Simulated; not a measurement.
GeTe (R3m), relaxed with PBE (plane waves, PAW): a = b = 4.2267 Å, c = 10.9382 Å, α = β = 90.00°, γ = 120.00°.

- gap (eV): 0.56
- ΔH_f (eV/atom): -0.09

Question: The same phase is relaxed and computed with r²SCAN in the same code. What are the cell and these values now?

Answer: a = b = 4.1872 Å, c = 11.0734 Å, α = β = 90.00°, γ = 120.00°.

gap (eV): 0.59
ΔH_f (eV/atom): -0.03

Weakly bound layers, chains or molecules computed without a dispersion correction, so cells and soft constants are ill determined: GeTe, R3m (Ge on 3a, Te on 3a) with PBE; GeTe, R3m (Ge on 3a, Te on 3a) with r²SCAN. All cells were relaxed under the symmetry of their starts (and spin orders); stability against distortions was not tested throughout. Scalar-relativistic: spin–orbit coupling is off unless named, which matters more the heavier the elements.

Potentials: the later of the program's two PAW sets.

The program is a plane-wave DFT code.

Formation energies count from the lowest solids of the elements computed at the same level, not from gases.
